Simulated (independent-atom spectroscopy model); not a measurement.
# Data sheet for Tb₂TeO₂ from an independent-atom model

Density 8.206 g/cm³ (from a cell in the Crystallography Open Database); formula mass 477 g/mol; mass fractions Tb 66.6 %, Te 26.7 %, O 6.7 %.

**Photoelectron survey.** Peak areas are calculated for a homogeneous solid (computed cross sections, dipole angular factors, TPP-2M paths, tabulated binding energies of the elements, no chemical shifts). The TPP-2M gap parameter is set to 0, which shortens the paths if the solid is an insulator. At this photon energy non-dipole terms are ignored and TPP-2M is extrapolated. Listed are full shells bound by more than 14 eV, with kinetic energy above 150 eV and area above 1 % of the strongest (a doublet is listed only if both partners pass the cuts on binding and kinetic energy, and then whole if its stronger partner passes 1 %); Auger lines and the 2s levels of N, O and F are left out, and shallow levels are bands in real solids.

Conditions: photon energy 9251.7 eV, 60° between source and analyser.

```
binding energy (eV)  assignment  relative intensity
               22.6    Tb 5p3/2                 1.7
               28.7    Tb 5p1/2                 1.1
               45.6       Tb 5s                 1.5
              103.3       Te 4p                 3.7
              150.5       Tb 4d                 8.9
              169.4       Te 4s                 2.1
              284.1    Tb 4p3/2                13.0
              322.4    Tb 4p1/2                 7.7
              396.0       Tb 4s                 8.6
              532.0        O 1s                 1.9
              573.0    Te 3d5/2                 2.8
              583.4    Te 3d3/2                 2.1
              820.8    Te 3p3/2                11.5
              870.8    Te 3p1/2                 6.6
             1006.0       Te 3s                 9.1
             1241.1    Tb 3d5/2                23.7
             1276.9    Tb 3d3/2                17.8
             1611.0    Tb 3p3/2                53.0
             1768.0    Tb 3p1/2                30.6
             1968.0       Tb 3s                29.8
             4341.0    Te 2p3/2                46.4
             4612.0    Te 2p1/2                26.0
             4939.0       Te 2s                25.7
             7514.0    Tb 2p3/2               100.0
             8252.0    Tb 2p1/2                38.8
             8708.0       Tb 2s                15.7
```

**X-ray optical constants.** Calculated from Henke scattering factors for independent atoms, n = 1 − δ + iβ; rough below about 100 eV and near edges. The attenuation length counts photoabsorption alone, and no critical angle is given where β exceeds 0.3 δ.

```
hν (eV)          δ          β  attenuation length (μm)  critical angle (°)
  183.3  1.672e-02  9.588e-03                   0.0561                   –
    277  7.576e-03  3.602e-03                   0.0989                   –
    452  3.070e-03  1.302e-03                    0.168                   –
  929.7  9.908e-04  4.287e-04                    0.248                   –
   1300  4.827e-04  4.041e-04                    0.188                   –
   1740  3.742e-04  1.693e-04                    0.335                   –
   3920  8.411e-05  1.134e-05                     2.22               0.743
 5414.7  4.475e-05  6.147e-06                     2.96               0.542
17479.3  4.611e-06  2.359e-07                     23.9               0.174
  26900  1.928e-06  4.695e-08                     78.1               0.113
```

The total electron density is 2.05 per Å³.

**Electron-excited X-ray lines.** Simulated for a thin foil from relativistic binary-encounter-Bethe cross sections with tabulated yields, Coster-Kronig feeding and branching; no absorption or detector response. Only a fixed set of main lines is modelled (Kα, Kβ; from Sc Lℓ, Lη, Lα, Lβ1-4,6,15, Lγ1-3; from Gd Mα and Mβ, which are rough), and Siegbahn partners within 80 eV are merged at their weighted mean. Lines under 0.5 % are left out.

Conditions: 60 keV beam, spectrum up to 40 keV.

Peaks as energy (keV) (assignment, relative intensity): 0.525 (O Kα1,2, 72.4), 1.239 (Tb Mα1,2, 81.6), 1.272 (Tb Mβ, 31.6), 3.335 (Te Lℓ, 2.0), 3.606 (Te Lη, 0.68), 3.768 (Te Lα1,2, 53.9), 4.029 (Te Lβ1, 24.0), 4.101 (Te Lβ3,4, 9.8), 4.302 (Te Lβ2,15, 7.2), 4.572 (Te Lγ1, 3.3), 4.829 (Te Lγ2,3, 2.0), 5.546 (Tb Lℓ, 4.2), 6.269 (Tb Lα1,2, 100.0), 6.284 (Tb Lη, 1.2), 6.940 (Tb Lβ4, 8.3), 6.977 (Tb Lβ1, 43.3), 7.097 (Tb Lβ3, 11.7), 7.116 (Tb Lβ6, 0.98), 7.367 (Tb Lβ2,15, 16.9), 8.105 (Tb Lγ1, 7.6), 8.413 (Tb Lγ2,3, 4.9), 27.202 (Te Kα2, 2.0), 27.472 (Te Kα1, 3.7), 30.978 (Te Kβ1,3, 1.1).

**X-ray fluorescence.** Simulated primary fluorescence of a thick homogeneous sample (Sherman equation, xraylib cascade cross sections); no secondary enhancement or detector response. Only a fixed set of main lines is modelled (Kα, Kβ; from Sc Lℓ, Lη, Lα, Lβ1-4,6,15, Lγ1-3; from Gd Mα and Mβ, which are rough), and Siegbahn partners within 80 eV are merged at their weighted mean. Lines under 1 keV or 0.3 % are left out.

Conditions: 15 keV photons, incidence 30°, take-off 60° from the surface.

```
energy (keV)  assignment  relative intensity  depth (μm)
       1.239    Tb Mα1,2                0.83        0.37
       3.768    Te Lα1,2                 5.2         1.4
       4.029      Te Lβ1                 3.4         1.6
       4.101    Te Lβ3,4                 2.2         1.6
       4.302   Te Lβ2,15                0.89         1.8
       4.572      Te Lγ1                0.47         1.6
       4.829    Te Lγ2,3                0.46         1.6
       5.546       Tb Lℓ                 3.4         2.0
       6.269    Tb Lα1,2               100.0         2.5
       6.284       Tb Lη                 1.6         2.5
       6.940      Tb Lβ4                13.8         3.0
       6.977      Tb Lβ1                72.5         3.0
       7.097      Tb Lβ3                20.2         3.1
       7.116      Tb Lβ6                 1.2         3.1
       7.367   Tb Lβ2,15                21.9         3.3
       8.105      Tb Lγ1                10.9         2.6
       8.413    Tb Lγ2,3                 6.4         2.3
```

The depth is the 1/e sampling depth of each line in this geometry.
